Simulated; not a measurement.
**Strain response of VPt**

Computed with DFT PBEsol, scalar-relativistic, plane waves, PAW. Settings: 420 eV cutoff, 16×16×12 k-mesh, Gaussian smearing of 0.10 eV, no spin polarisation.

The relaxed crystal:

```yaml
crystal:
  lattice:
    - [2.67091, 0.00000, 0.00000]
    - [0.00000, 2.67091, 0.00000]
    - [0.00000, 0.00000, 3.86200]
  atoms:
    - { symbol: V, position: [0.50000, 0.50000, 0.50000] }
    - { symbol: Pt, position: [0.00000, 0.00000, 0.00000] }
```

Deformation: biaxial strain in the a-b plane, with the length and tilt of c and the atoms relaxed, all within the symmetry that the strain leaves. Energies are extrapolated to zero smearing.

Spin–orbit coupling is left out, which can shift energies with elements as heavy as these.

```csv
strain (%),ΔE (meV/atom),a (Å),b (Å),c (Å)
-6.0,199.7,2.511,2.511,4.043
-4.0,82.8,2.564,2.564,3.981
-2.0,19.0,2.617,2.617,3.920
+0.0,0.0,2.671,2.671,3.862
+2.0,17.0,2.724,2.724,3.805
+4.0,62.0,2.778,2.778,3.744
+6.0,127.3,2.831,2.831,3.678
```

Task: What stiffness (1/V) d²E/dε² at zero strain does a cubic fit over all points give?

Result: A cubic fit gives (1/V) d²E/dε² = 1057 GPa at zero strain (twice the biaxial modulus).

Task: How does the free axis c answer a small strain?

Result: Between the innermost points its strain is -0.75 times the applied one.

Wall time of the runs with 2 atoms in the input, where recorded: PBEsol single point, 9 s; PBEsol cell relaxation (6 runs), 12 to 15 s each. They ran on one thread (processor not recorded). This isn't a like-for-like benchmark. The program was a development build.
